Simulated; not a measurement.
## Structure search for TbCu2C

Computed with DFT PBE, scalar-relativistic, plane waves, PAW, and for the lanthanide a 4f-in-core norm-conserving potential. All cells share a 690 eV cutoff and Γ-centred k meshes spaced at most about 0.3 Å⁻¹ (about 0.25 or finer for metals, 2π included). No spin polarisation.

Formation energies are uncorrected and refer to the elements' standard structures at the same level.

These are static total energies at zero pressure. Only the structures computed here compete, so a lower one can exist. The reference form of C is held partly by dispersion forces, which this level lacks.

Invented guesses were relaxed alike, and ends that match in structure were merged. ΔE counts from the first row. Coordination counts Cu or Tb atoms around C (for each partner element, those within 1.25 times its shortest distance or 1.15 times the sum of covalent radii, where it is the nearest in units of that sum or under 1.3; a plus sign parts groups by distance over the sum of covalent radii; the shortest distance is added where it exceeds 1.18 times the sum of covalent radii). The ends were matched against large subsets of the Crystallography Open Database and the Materials Project, so a missing match doesn't prove that a structure is unreported.

| # | reached from | type and space group | atoms | Å³/atom | coordination | ΔE (meV/atom) | gap on mesh (eV) | in databases |
| --- | --- | --- | --- | --- | --- | --- | --- | --- |
| 1 | NdNiO2 type (P4/mmm) | P4/mmm (No. 123) | 4 | 16.3 | C 4+8 | 0 | 0.00 | no match |
| 2 | Na2LiN type (P6/mmm) | P6/mmm (No. 191) | 4 | 15.7 | C 2+6 | 40 | 0.00 | no match |
| 3 | CePdRh2 type (P4/mmm) | P4/mmm (No. 123) | 4 | 15.2 | C 4 | 150 | 0.00 | no match |
| 4 | random cell | R-3m (No. 166) | 4 | 15.8 | C 2+6 | 382 | 0.00 | no match |
| 5 | NbPbS2 type (P6_3/mmc) | P6_3/mmc (No. 194) | 8 | 17.9 | C 2 | 945 | 0.00 | no match |
| 6 | random cell | P4/mmm (No. 123) | 4 | 17.3 | C 8 from 2.5 Å | 1546 | 0.00 | no match |

The lowest: Space group P4/mmm (No. 123), tetragonal, a = 3.806 Å, c = 4.499 Å. Tb has 8 Cu at 2.95 Å, 8 C at 3.51 Å and 4 Tb at 3.81 Å; Cu is surrounded by 2 C at 1.90 Å, 4 Cu at 2.69 Å and 4 Tb at 2.95 Å; C has 4 Cu at 1.90 Å and 8 Tb at 3.51 Å. Its energy over the elements is +0.33 eV/atom. The separate elements lie lower, so it is unstable against them. An observed structure of this formula, if there is one, may be missing.

```cif
data_structure
_symmetry_space_group_name_H-M 'P 1'
_symmetry_Int_Tables_number 1
_cell_length_a 3.8063
_cell_length_b 3.8063
_cell_length_c 4.4989
_cell_angle_alpha 90.000
_cell_angle_beta 90.000
_cell_angle_gamma 90.000
_cell_volume 65.18
loop_
_atom_site_label
_atom_site_type_symbol
_atom_site_fract_x
_atom_site_fract_y
_atom_site_fract_z
_atom_site_occupancy
Tb1 Tb 0.50000 0.50000 0.50000 1
Cu1 Cu 0.50000 0.00000 0.00000 1
Cu2 Cu 0.00000 0.50000 0.00000 1
C1 C 0.00000 0.00000 0.00000 1
```

The second: Space group P6/mmm (No. 191), hexagonal, a = 3.916 Å, c = 4.721 Å. Tb is surrounded by 2 C at 2.36 Å, 12 Cu at 3.27 Å and 6 Tb at 3.92 Å; Cu is surrounded by 3 Cu at 2.26 Å, 3 C at 2.26 Å and 6 Tb at 3.27 Å; C is surrounded by 6 Cu at 2.26 Å and 2 Tb at 2.36 Å. Counting Cu or Tb atoms around C, the first has C 4+8 and the second has C 2+6. Cells relaxed within their symmetry can be saddle points.

```
Tb Cu C
1.0
     3.91626    0.00000    0.00000
    -1.95813    3.39158    0.00000
     0.00000    0.00000    4.72083
Tb Cu C
1 2 1
Cartesian
  0.0000 0.0000 2.3604
  0.0000 2.2611 0.0000
  1.9581 1.1305 0.0000
  0.0000 0.0000 0.0000
```

Some candidate types were left out of the draw beforehand, so a known form may be missing.

The lanthanide is trivalent by construction, without f bands, f moments or other valences. The reference runs of the other elements, and any phases without the lanthanide, used 420 eV, which shifts energies against them by under 10 meV/atom. The lanthanide's reference is the lowest of its hcp, dhcp and fcc cells.
